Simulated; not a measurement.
EuPt2 (cubic Laves (MgCu2 type), Fd-3m), PBE (plane waves, PAW), all energies at zero smearing, with the estimated change up to a 700 eV cutoff added, with one set of potentials and settings (totals compare only within such a set). Cell of 6 atoms (2 Eu, 4 Pt): -67630.909 eV.

| element | reference phase | E (eV/atom) |
|---|---|---|
| Eu | Cmcm, 2 atoms in the cell, spin-polarised | -8766.4964 |
| Pt | Fm-3m, 1 atoms in the cell | -12523.0127 |

Formation energy per atom, worked out: (-67630.909 − 2×(-8766.4964) − 4×(-12523.0127))/6 = -0.978 eV/atom (-94 kJ per mol of atoms), at 0 K, without zero-point energy or fitted corrections.

The first step of the workflow began from a Materials Project structure, measured or hypothetical; the Crystallography Open Database files this formula in space group No. 227, but the cells were not matched. Whether it is the stable phase at ambient conditions was not checked. The PBE relaxation kept the symmetry of its start; its stability against distortions is not shown here. The final state is ferromagnetic, chosen from 4 collinear starts compared on coarse meshes (ties went to the first, and starts can fall back to one state), not a proven ground state. The 4f shell is in the valence, and the state reached may lie above the lowest one. No Hubbard U is applied. The references are the lowest solids computed at this level, not always the standard phases. Scalar-relativistic: spin–orbit coupling is off unless named, which matters more the heavier the elements.

Potentials: the later of the program's two PAW sets.
